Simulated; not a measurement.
According to the unnamed program at the PBEsol level (PAW), ScPt₃ in the Cu3Au type structure (Pm-3m) relaxes to a = 3.951 Å. Pt has 12 nearest neighbours from 2.79 Å (cuboctahedral). Against the elements it lies at -1.07 eV/atom, with no fitted shifts.

Electronic character: metallic (no gap). Gap from PBEsol with spin–orbit coupling: none (metallic).

The bulk modulus is 2280 kbar. The relaxed-ion elastic constants in GPa are C11 = 335, C12 = 174, C44 = 133. The elastic constants imply a Debye temperature near 338 K. The highest mode at Γ lies at 235 cm^-1.

The first step of the workflow began from a Materials Project structure, measured or hypothetical; the Crystallography Open Database files this formula in space group No. 221, but the cells were not matched. Its standing as an ambient phase is unchecked. The cell was relaxed with PBEsol under the symmetry of its start; of distortions, only those at the zone centre were tested. No spin polarisation was allowed. As this level gives no gap, shear constants depend on the k-mesh and smearing (Fermi–Dirac, 0.1 eV here). As this level gives no gap, phonon frequencies hold no LO–TO term and depend on the k-mesh and smearing (Fermi–Dirac, 0.1 eV here). The references are the lowest solids computed at this level, not always the standard phases. Spin–orbit coupling is left out wherever it is not named.

Potentials: the later of the program's two PAW sets.
